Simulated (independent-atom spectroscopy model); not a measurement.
X-ray reflectivity of Be / Ga₂O₃ / Al₂O₃

Calculated: specular X-ray reflectivity by Parratt recursion with Névot-Croce roughness and Henke factors; no beam divergence or background; θ is the grazing angle of incidence, not 2θ. Photon energy 8047.8 eV; layers from the top.

```
layer  density (g/cm³)  thickness (nm)  roughness of its top (nm)
   Be             1.62            1.92                       0.42
Ga₂O₃             5.58            12.4                       0.48
Al₂O₃             3.95       substrate                       0.72
```

```tsv
θ (°)	log₁₀ R
0.1	0.00
0.15	-0.01
0.2	-0.01
0.25	-0.02
0.3	-0.15
0.35	-0.53
0.4	-1.12
0.45	-1.82
0.5	-2.09
0.55	-2.07
0.6	-2.18
0.65	-2.45
0.7	-2.86
0.75	-3.30
0.8	-3.41
0.85	-3.34
0.9	-3.37
0.95	-3.52
1	-3.81
1.05	-4.22
1.1	-4.62
1.15	-4.63
1.2	-4.46
1.25	-4.38
1.3	-4.40
1.35	-4.51
1.4	-4.70
1.45	-4.91
1.5	-4.95
1.55	-4.85
1.6	-4.76
1.65	-4.74
1.7	-4.81
1.75	-4.93
1.8	-5.04
1.85	-5.09
1.9	-5.08
1.95	-5.08
2	-5.11
2.05	-5.20
2.1	-5.31
2.15	-5.41
2.2	-5.47
2.25	-5.51
2.3	-5.56
2.35	-5.63
2.4	-5.74
2.45	-5.86
2.5	-5.96
2.55	-6.05
2.6	-6.13
2.65	-6.22
2.7	-6.33
2.75	-6.47
2.8	-6.61
2.85	-6.74
2.9	-6.87
2.95	-6.99
3	-7.14
3.05	-7.30
```

The reflectivity stays below one half from 0.35° on. Away from its ends the grid shows 3 minima deeper than 0.02 in log₁₀ R, and log₁₀ R is -7.3 at 3.05°.
